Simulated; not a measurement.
YN in space group I4_1md (No. 109; Y on 4a, N on 4a) under volume change, the unnamed program at the PBE level (PAW), shape and atoms relaxed at each volume.

| V (Å³/atom) | E − E(relaxed) (meV/atom) | P (GPa) | gap on the k-mesh (eV) |
|---|---|---|---|
| 13.457 | 60.0 | 15.72 | 0.12 |
| 13.900 | 25.2 | 9.62 | 0.19 |
| 14.344 | 5.9 | 4.41 | 0.25 |
| 14.788 | 0.0 | 0.00 | 0.32 |
| 15.231 | 5.3 | -3.70 | 0.38 |
| 15.675 | 19.9 | -6.72 | 0.45 |
| 16.119 | 41.7 | -8.94 | 0.53 |

What does a third-order Birch–Murnaghan fit give for V₀, B₀ and B′?

V₀ = 14.79 Å³/atom, B₀ = 131 GPa, B′ = 5.1.

How does the gap respond to pressure near equilibrium?

dE_g/d ln V ≈ 2.2 eV, so dE_g/dP = −(dE_g/d ln V)/B₀ ≈ -17 meV/GPa (for the gap sampled on this mesh).

A made-up cell: these elements were put on the sites of a structure type; neither database checked (COD, Materials Project) lists it. COD files the formula under space group No. 225, so this cell is another polymorph or a model. Its standing as an ambient phase is unchecked. The PBE relaxation kept the symmetry of its start; whether a distortion lowers the energy is not shown. No spin polarisation was allowed. Scalar-relativistic: spin–orbit coupling is off unless named, which matters more the heavier the elements.

Potentials: the later of the program's two PAW sets.
